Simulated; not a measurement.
Input:

Input:
```yaml
crystal:
  lattice:
    - [0.0, 2.79, 2.79]
    - [2.79, 0.0, 2.79]
    - [2.79, 2.79, 0.0]
  atoms:
    - { symbol: Ca, position: [0.0, 0.0, 0.0] }
kpoints:
  mp_grid: { grid: [10, 10, 10] }
basis: { xc_grid: 2 }
hamiltonian:
  xc: lda
  pseudopotentials: { paw: { folder: ./paw }, kind: paw }
scf:
  occupations: { method: gaussian, width: 0.1 }
relax:
  f_tol: 0.02
  max_steps: 150
  cell: {}
output: { eigenvalues: true }
```

Output (shortened):

```
Pseudopotential: Ca, paw, valence charge 10
Functional definition: SPW92
Crystal: 1 atoms, lattice volume = 43.435 Å³
Basis set: ecut = 420 eV, 869 PW (Γ), exchange–correlation on 54×54×54 points (8 copies of the dense FFT grid, shifted against one another)
Bands: 9, of which v1, the nominal top of the filled ones, is band 5 counted from 1 (4 counted from 0)
Symmetry: 48 space group operations
Space group: Fm-3m (ITA 225), of the structure as read, at distance tolerance 3.5e-5 Å
k-points: 47 of 1000
SCF iter   1: F=—  HF=-1772.569900 eV  |F-HF|=—  |Δ(HF+E_count)|=         —  Δρ=5.02e-3  dr2=1.04e-2  ethr=3.10e-3  ⟨swp⟩=5.5  Hψ=3349  notcnv=0
preconditioner: auto → none
SCF iter   2: F=—  HF=-1772.570253 eV  |F-HF|=—  |Δ(HF+E_count)|=   3.53e-4  Δρ=3.29e-3  dr2=4.93e-3  ethr=1.04e-4  ⟨swp⟩=1.0  Hψ=799  notcnv=0
SCF iter   3: F=—  HF=-1772.571236 eV  |F-HF|=—  |Δ(HF+E_count)|=   9.83e-4  Δρ=5.19e-4  dr2=1.33e-4  ethr=4.93e-5  ⟨swp⟩=1.0  Hψ=423  notcnv=0
SCF iter   4: F=—  HF=-1772.571210 eV  |F-HF|=—  |Δ(HF+E_count)|=   2.57e-5  Δρ=8.49e-5  dr2=3.66e-6  ethr=1.33e-6  ⟨swp⟩=2.0  Hψ=647  notcnv=0
SCF iter   5: F=—  HF=-1772.571207 eV  |F-HF|=—  |Δ(HF+E_count)|=   2.99e-6  Δρ=8.52e-6  dr2=2.01e-8  ethr=1.00e-9  ⟨swp⟩=4.0  Hψ=2637  notcnv=0
SCF iter   6: F=-1772.571207 eV  HF=-1772.571207 eV  |F-HF|=3.03e-10  |Δ(HF+E_count)|=   6.13e-9  Δρ=1.02e-6  dr2=4.57e-10  ethr=2.01e-10  ⟨swp⟩=2.0  Hψ=1298  notcnv=0
SCF 1 converged in 6 iterations: F = -1772.571207 eV  dr2 = 4.57e-10
relax step   1: F+E_penalty+E_count = -1772.57120732 eV  Δ(F+E_penalty+E_count) = +0.000e0 eV  max|allowed force component| = 0.000e0 eV/Å  Δτ_max = 0.0000 Å  P = -2.078 GPa  Ω = 43.435 Å³  (6 SCF iters, dr2 threshold 1.00e-7 eV, accepted)
Crystal: 1 atoms, lattice volume = 41.158 Å³
Basis set: ecut = 420 eV, 821 PW (Γ), exchange–correlation on 54×54×54 points (8 copies of the dense FFT grid, shifted against one another)
iter 1 solved again at ethr=2.13e-6 eV; its pass at ethr=3.10e-3 eV (dr2=2.13e-4 eV) is discarded
SCF iter   1: F=—  HF=-1772.595788 eV  |F-HF|=—  |Δ(HF+E_count)|=         —  Δρ=6.58e-4  dr2=2.23e-4  ethr=2.13e-6  ⟨swp⟩=2.1  Hψ=3745  notcnv=0
preconditioner: auto → none
SCF iter   2: F=—  HF=-1772.595778 eV  |F-HF|=—  |Δ(HF+E_count)|=   9.40e-6  Δρ=3.48e-4  dr2=5.03e-5  ethr=2.13e-6  ⟨swp⟩=1.5  Hψ=468  notcnv=0
SCF iter   3: F=—  HF=-1772.595783 eV  |F-HF|=—  |Δ(HF+E_count)|=   4.78e-6  Δρ=6.14e-5  dr2=1.45e-6  ethr=5.03e-7  ⟨swp⟩=1.0  Hψ=423  notcnv=0
SCF iter   4: F=-1772.595783 eV  HF=-1772.595783 eV  |F-HF|=1.83e-9  |Δ(HF+E_count)|=   4.39e-7  Δρ=8.13e-6  dr2=8.22e-9  ethr=1.00e-9  ⟨swp⟩=2.9  Hψ=1754  notcnv=0
SCF 2 converged in 4 iterations: F = -1772.595783 eV  dr2 = 8.22e-9
relax step   2: F+E_penalty+E_count = -1772.59578265 eV  Δ(F+E_penalty+E_count) = -2.458e-2 eV  max|allowed force component| = 0.000e0 eV/Å  Δτ_max = 0.0000 Å  P = -1.343 GPa  Ω = 41.158 Å³  energy of the carried Pulay correction = +5.099e-5 eV  (4 SCF iters, …
Crystal: 1 atoms, lattice volume = 37.562 Å³
Basis set: ecut = 420 eV, 725 PW (Γ), exchange–correlation on 54×54×54 points (8 copies of the dense FFT grid, shifted against one another)
iter 1 solved again at ethr=7.57e-6 eV; its pass at ethr=3.10e-3 eV (dr2=7.57e-4 eV) is discarded
SCF iter   1: F=—  HF=-1772.609375 eV  |F-HF|=—  |Δ(HF+E_count)|=         —  Δρ=1.31e-3  dr2=7.45e-4  ethr=7.57e-6  ⟨swp⟩=1.5  Hψ=3874  notcnv=0
preconditioner: auto → none
SCF iter   2: F=—  HF=-1772.609354 eV  |F-HF|=—  |Δ(HF+E_count)|=   2.04e-5  Δρ=6.88e-4  dr2=1.73e-4  ethr=7.45e-6  ⟨swp⟩=1.3  Hψ=437  notcnv=0
SCF iter   3: F=—  HF=-1772.609368 eV  |F-HF|=—  |Δ(HF+E_count)|=   1.36e-5  Δρ=1.20e-4  dr2=4.83e-6  ethr=1.73e-6  ⟨swp⟩=1.0  Hψ=423  notcnv=0
SCF iter   4: F=—  HF=-1772.609368 eV  |F-HF|=—  |Δ(HF+E_count)|=   1.55e-7  Δρ=1.58e-5  dr2=2.36e-8  ethr=1.00e-9  ⟨swp⟩=3.9  Hψ=2506  notcnv=0
SCF iter   5: F=-1772.609368 eV  HF=-1772.609368 eV  |F-HF|=7.66e-11  |Δ(HF+E_count)|=   1.54e-9  Δρ=8.59e-7  dr2=1.78e-10  ethr=2.36e-10  ⟨swp⟩=2.4  Hψ=1296  notcnv=0
SCF 3 converged in 5 iterations: F = -1772.609368 eV  dr2 = 1.78e-10
relax step   3: F+E_penalty+E_count = -1772.60936819 eV  Δ(F+E_penalty+E_count) = -1.359e-2 eV  max|allowed force component| = 0.000e0 eV/Å  Δτ_max = 0.0000 Å  P = +0.236 GPa  Ω = 37.562 Å³  energy of the carried Pulay correction = +1.374e-4 eV  (5 SCF iters, …
Crystal: 1 atoms, lattice volume = 38.059 Å³
iter 1 solved again at ethr=1.97e-7 eV; its pass at ethr=3.10e-3 eV (dr2=1.97e-5 eV) is discarded
SCF iter   1: F=—  HF=-1772.609691 eV  |F-HF|=—  |Δ(HF+E_count)|=         —  Δρ=2.02e-4  dr2=1.79e-5  ethr=1.97e-7  ⟨swp⟩=2.1  Hψ=3589  notcnv=0
preconditioner: auto → none
SCF iter   2: F=—  HF=-1772.609690 eV  |F-HF|=—  |Δ(HF+E_count)|=   7.87e-8  Δρ=1.06e-4  dr2=4.27e-6  ethr=1.79e-7  ⟨swp⟩=1.0  Hψ=423  notcnv=0
SCF iter   3: F=-1772.609691 eV  HF=-1772.609691 eV  |F-HF|=6.87e-8  |Δ(HF+E_count)|=   3.87e-7  Δρ=1.63e-5  dr2=8.83e-8  ethr=1.00e-9  ⟨swp⟩=3.1  Hψ=1518  notcnv=0
SCF 4 converged in 3 iterations: F = -1772.609691 eV  dr2 = 8.83e-8
relax step   4: F+E_penalty+E_count = -1772.60969081 eV  Δ(F+E_penalty+E_count) = -3.226e-4 eV  max|allowed force component| = 0.000e0 eV/Å  Δτ_max = 0.0000 Å  P = -0.018 GPa  Ω = 38.059 Å³  energy of the carried Pulay correction = +1.250e-4 eV  (3 SCF iters, …
Crystal: 1 atoms, lattice volume = 38.059 Å³
iter 1 solved again at ethr=1.86e-8 eV; its pass at ethr=3.10e-3 eV (dr2=1.86e-6 eV) is discarded
SCF iter   1: F=—  HF=-1772.609570 eV  |F-HF|=—  |Δ(HF+E_count)|=         —  Δρ=1.06e-4  dr2=6.41e-7  ethr=1.86e-8  ⟨swp⟩=3.1  Hψ=4791  notcnv=0
preconditioner: auto → none
SCF iter   2: F=—  HF=-1772.609570 eV  |F-HF|=—  |Δ(HF+E_count)|=   1.23e-7  Δρ=4.98e-5  dr2=1.14e-7  ethr=6.41e-9  ⟨swp⟩=2.0  Hψ=646  notcnv=0
SCF iter   3: F=—  HF=-1772.609570 eV  |F-HF|=—  |Δ(HF+E_count)|=   1.22e-8  Δρ=7.36e-6  dr2=2.96e-9  ethr=1.14e-9  ⟨swp⟩=1.0  Hψ=423  notcnv=0
SCF iter   4: F=—  HF=-1772.609570 eV  |F-HF|=—  |Δ(HF+E_count)|=  1.18e-11  Δρ=6.06e-7  dr2=4.03e-11  ethr=2.96e-11  ⟨swp⟩=2.7  Hψ=659  notcnv=0
SCF iter   5: F=-1772.609570 eV  HF=-1772.609570 eV  |F-HF|=4.55e-13  |Δ(HF+E_count)|=  8.19e-12  Δρ=5.30e-8  dr2=3.41e-13  ethr=1.00e-12  ⟨swp⟩=4.9  Hψ=1396  notcnv=0
SCF 5 converged in 5 iterations: F = -1772.609570 eV  dr2 = 3.41e-13
relax step   5: F+E_penalty+E_count = -1772.60956971 eV  Δ(F+E_penalty+E_count) = +1.211e-4 eV  max|allowed force component| = 0.000e0 eV/Å  Δτ_max = 0.0000 Å  P = -0.018 GPa  Ω = 38.059 Å³  stress off target by 1.76e-2 GPa  SCF on the basis re-selected at …
basis re-selected at this cell: Δ(F+E_penalty+E_count) = +1.211e-4 eV, ΔP = +0.000 GPa vs the last step
SCF converged after 5 iterations
Stability not checked: this state was not tested for a lower state beside it, because too few of the mixer's solves of this state at the end of the SCF gave a …
Free energy (F): -1772.609570 eV
Harris-Foulkes:  -1772.609570 eV  (|F-HF|=4.55e-13)
Internal energy: -1772.601253 eV  (E = F + TS)
E sigma→0 (E₀):  -1772.605411 eV
Entropy (-TS):   -0.008317 eV (-8.317 meV/atom)
Fermi energy:    5.528391 eV
--- Per-component energies (eV) ---
  E_band       = -166.491576
  E_kinetic    = 252.134141
  E_local      = -822.567753  (includes V_loc(G=0)·N_el)
  E_nonlocal   = 93.681474
  E_hartree    = 269.970941
  E_xc         = -124.876456
  E_vxc        = -156.179153  (∫ρ·V_xc dr)
  E_paw        = -823.007275  (= ΣΔE_a)
  E_vpaw       = -73.502148  (= ΣTr[D̂ρ^β])
  E_aug_tail   = -0.000003  (compensation charges beyond the density's cutoff)
  E_ewald      = -618.219488
  E_core_change = 0.283166  (= ΣΔE_core)
  E_smearing   = -0.008317  (= −TS)
  E_closure    = 0.000000  (closes the sum)
  Σ components = -1772.609570   (vs F -1772.609570, Δ=0.00e0)
  [band-id]    e_kinetic+e_local+e_nonlocal+2·e_hartree+e_vxc+e_vpaw+e_augmentation_tail = -166.491560   (vs E_band -166.491576, Δ=1.57e-5)
--- Forces (eV/Å), atoms counted from 1 ---
  atom   1  Ca     0.00000000     0.00000000     0.00000000
  max |Σ_I F_I| component: 0.0 eV/Å
--- Stress (GPa, compression-positive) ---
       -0.017646       0.000000       0.000000
        0.000000      -0.017646       0.000000
        0.000000       0.000000      -0.017646
  P = ⅓ Tr σ = -0.0176 GPa (-0.176 kbar)
--- Band table (eV; the first three rows and the last of 47) ---
  k-point 0: bands = ["-35.9332", "-17.0691", "-17.0691", "-17.0691", "1.2953", "7.8408", "7.8408", "7.8408", "9.0419"]
  k-point 1: bands = ["-35.9310", "-17.0894", "-17.0718", "-17.0718", "1.4820", "7.6481", "7.9111", "7.9111", "8.9827"]
  k-point 2: bands = ["-35.9252", "-17.1421", "-17.0789", "-17.0789", "2.0200", "7.1771", "8.0115", "8.0115", "8.9567"]
  k-point 46: bands = ["-35.9023", "-17.2232", "-17.1860", "-17.1462", "5.5196", "6.1029", "6.3261", "8.3687", "10.0268"]
--- Relaxed structure (4 steps of the walk, 4 accepted, 1 SCFs on fresh bases) ---
  F+E_penalty+E_count = -1772.60956971 eV   max|allowed force component| = 0.000e0 eV/Å   (the final SCF, on the basis selected at the relaxed cell)
  cell:  # Å, volume = 38.0589 Å³
    - [0.0, 2.669779492850813, 2.669779492850813]
    - [2.669779492850813, 0.0, 2.669779492850813]
    - [2.669779492850813, 2.669779492850813, 0.0]
  atoms:
    - { symbol: Ca, position: [0.0, 0.0, 0.0] }
```

Cost: around 8 core-seconds (rough) on shared cores.

Symmetry was held in the LDA relaxation.

Potentials: the earlier of the program's two PAW sets. The files were generated under PBE; for other functionals the program regenerates the frozen cores, and for LDA and PBEsol the local potential too.

The program is a plane-wave DFT code.
